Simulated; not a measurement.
LiGaIr (space group P6_3/mmc)

```
CELL_PARAMETERS angstrom
      4.02842     0.00000     0.00000
     -2.01421     3.48872     0.00000
      0.00000     0.00000     5.40011
ATOMIC_POSITIONS crystal
  Li 0.33333 0.66667 0.75000
  Li 0.66667 0.33333 0.25000
  Ga 0.33333 0.66667 0.25000
  Ga 0.66667 0.33333 0.75000
  Ir 0.00000 0.00000 0.00000
  Ir 0.00000 0.00000 0.50000
```

This relaxed cell (volume V₀) is scaled evenly in all directions, its shape held. Symmetry pins the atoms to their sites.

Computed with PBEsol (plane waves to 420 eV, PAW, scalar-relativistic). k mesh 13×13×9 (Γ-centred), Fermi-Dirac smearing 0.05 eV. Compression counts positive. LiGaIr is run without spin polarisation. LiGaIr was relaxed with its symmetry unable to fall. Spin-orbit coupling is left out, though Ir is heavy. This structure of LiGaIr comes from the Materials Project and wasn't matched to a measured cell, so whether it has been observed is unchecked.

At one point of the scan the stress tensor (GPa) is:

```
   -4.8      0.0      0.0
    0.0     -4.8      0.0
    0.0      0.0     -6.0
```

Which point is it?
(A) V/V₀ = 1.024
(B) V/V₀ = 1.048
(C) V/V₀ = 1.036
(D) V/V₀ = 1.060

C, V/V₀ = 1.036

(Under strain, the slope of the energy per volume gives the stress and its curvature an elastic modulus.)
